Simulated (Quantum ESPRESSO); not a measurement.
```xyz
17
Lattice="5.8783 0.0000 0.0000 -2.9391 5.0908 0.0000 0.0000 0.0000 4.6241" Properties=species:S:1:pos:R:3 pbc="T T T"
Ti     0.0000     0.0000     0.0000
H      0.0000     3.3938     0.4063
H      2.9391     1.6969     4.2178
H      0.0000     2.4349     1.7858
H      2.9391     2.6558     2.8383
H      0.8305     3.8733     1.7858
H      2.1087     1.2175     2.8383
H     -0.8305     3.8733     1.7858
H      3.7696     1.2175     2.8383
N      0.0000     3.3938     1.4280
N      2.9391     1.6969     3.1961
F     -1.5994     4.3173     3.5604
F      4.5386     0.7735     1.0637
F      0.0000     1.5470     3.5604
F      2.9391     3.5438     1.0637
F      1.5994     4.3173     3.5604
F      1.3397     0.7735     1.0637
```
The geometry is a computed Materials Project entry, not a measured one. It is TiH8(NF3)2 in P-3m1; whether this form has been observed was not checked. Stability against distortions was not tested. Forces on the atoms reach 0.23 eV/Å at this level. The run has no spin polarisation.

A lattice sum over point charges, one formal value an element (Ti +4, H +1, N -3, F -1), with no Sternheimer factor, costs far less than a self-consistent run. Taken along the main axis of each site's self-consistent tensor, it gives:

```csv
site,"V along that axis, point charges (a.u.)"
Ti (atom 1),0.010
"H1 (atoms 2, 3)",-0.756
"H2 (atoms 4, 5, 6, 7, 8, 9)",-0.733
"N (atoms 10, 11)",0.007
"F (atoms 12, 13, 14, 15, 16, 17)",0.156
```

How do the values of the PAW reconstruction of the field gradient on a scalar-relativistic PBE ground state (a modified build of Quantum ESPRESSO, JTH datasets) compare?


| site | Vzz, PAW (a.u.) | PAW over point charges |
|---|---|---|
| Ti | 0.070 | 7.2 |
| H1 | 0.331 | -0.4 |
| H2 | 0.319 | -0.4 |
| N | 0.047 | 6.5 |
| F | 0.457 | 2.9 |
Along that axis the sign differs on H1, H2.  Cores are frozen. Against all-electron runs on small test molecules, this scheme's |Vzz| missed by −3 to +1 % on H, under 1 % on N, −6 to +4 % (−29 % in KF) on F. Ti had no test against all-electron runs.
